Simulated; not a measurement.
A trial cell of SnSb was relaxed with PBEsol (plane waves to 420 eV, PAW, scalar-relativistic).

Before: P4₁2₁2 (No. 92), tP8; a = b = 5.111 Å, c = 9.235 Å, α = β = γ = 90.00°.

After relaxation:

Simulated powder pattern, Cu Kα1, λ = 1.54056 Å (kinematic, ideal powder, no thermal factors, no anomalous dispersion; the 24 strongest lines at most, above 1 %, up to 2θ = 90°):

```tsv
2θ (°)	I/Imax (%)
29.32	100
41.95	75
52.01	26
60.83	12
68.94	33
76.63	25
```

### Question
Identify the relaxed structure from its pattern: crystal system, space group and cell.

### Answer
Cubic, Fm-3m (No. 225), cF8, rock salt type; a = 6.086 Å, b = 6.086 Å, c = 6.086 Å, α = 90.00°, β = 90.00°, γ = 90.00°. Sites: Sb 4b (0.500, 0.500, 0.500); Sn 4a (0.000, 0.000, 0.000).

### Question
Index the strongest lines.

### Answer
29.32° (200), 41.95° (220), 52.01° (222), 68.94° (420), 76.63° (422).

No spin polarisation in the result. The relaxed primitive cell holds an odd number of electrons. A magnetic state may lie lower.

The run could not lose the symmetry of its start; a randomly shaken copy of 4 atoms returns to this structure.
